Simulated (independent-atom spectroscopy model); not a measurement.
# Angle-resolved photoemission from 0.54 nm ZrO₂ on InP

Model calculation of the angle-resolved photoelectron peak ratio of a uniform film on a substrate, with effective attenuation lengths from TPP-2M inelastic mean free paths (nominal band gaps) corrected for elastic scattering by the single-scattering albedo, Dirac-Hartree-Slater cross sections, magic-angle geometry in the dipole approximation. Angles are from the surface normal. Film ZrO₂ (5.07 g/cm³) on InP (4.81 g/cm³), photon energy 1486.7 eV, peaks O 1s (film) and In 3d5/2 (substrate).

Attenuation lengths: 1.65 nm for the film peak in the film, 1.77 nm for the substrate peak in the film and 1.98 nm in the substrate.

The ratio is R = R∞·[1 − exp(−d/(L_f cos θ))]/exp(−d/(L_s cos θ)), with L_f and L_s the first two lengths and R∞ = 0.4618 the ratio of the bulk signals, which holds the third.

```csv
emission angle (°),film/substrate ratio
0,0.175
10,0.178
20,0.188
30,0.207
40,0.239
45,0.264
50,0.296
55,0.342
```
